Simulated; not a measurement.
AlN (rock salt, Fm-3m), DFT-PBEsol with PAW potentials: ε∞ = 5.17, cell volume 16.54 Å³. Infrared-active transverse modes:

```tsv
ω_TO (cm⁻¹)	oscillator strength S_xx (e²/amu)
463.5	0.9559
```

### Question
Compute the static dielectric constant.

### Answer
Each mode adds (4.921e7/V) S/ω²: 13.24. So ε0 = 18.4.

### Question
What LO frequency does the Lyddane–Sachs–Teller relation give?

### Answer
ω_LO = ω_TO √(ε0/ε∞) = 875 cm⁻¹.

This is a known high-pressure phase of the composition, computed here at zero pressure and temperature. The PBEsol relaxation kept the symmetry of its start; its stability against distortions is not shown here. The volume moved by -16 % from the start of the relaxation.

Potentials: the earlier of the program's two PAW sets. The files were generated under PBE; for other functionals the program regenerates the frozen cores, and for LDA and PBEsol the local potential too.
